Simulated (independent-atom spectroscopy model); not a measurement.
SmF₃: photoelectron survey

Material: SmF₃, density 6.623 g/cm³ (from a cell in the Crystallography Open Database). Peak areas are calculated for a homogeneous solid (computed cross sections, dipole angular factors, TPP-2M paths, tabulated binding energies of the elements, no chemical shifts). The TPP-2M gap parameter is set to 0, which shortens the paths if the solid is an insulator. Listed are full shells bound by more than 14 eV, with kinetic energy above 150 eV and area above 1 % of the strongest (a doublet is listed only if both partners pass the cuts on binding and kinetic energy, and then whole if its stronger partner passes 1 %); Auger lines and the 2s levels of N, O and F are left out, and shallow levels are bands in real solids.

Input settings:

```yaml
task: "xps"
elements: ["Sm", "F"]
counts: [1, 3]
density: 6.623   # g/cm^3
photon_energy: 1253.6   # eV
source_analyser_angle: 54.7   # deg
valence_electrons: 30
tpp_gap_parameter: 0.0   # eV
```

Conditions: photon energy 1253.6 eV, 54.7° between source and analyser.

```
binding energy (eV)  assignment  relative intensity
               21.3       Sm 5p                 8.1
               37.4       Sm 5s                 2.8
              129.0       Sm 4d               100.0
              247.4    Sm 4p3/2                33.0
              265.6    Sm 4p1/2                14.7
              347.2       Sm 4s                12.1
              685.4        F 1s                95.7
```
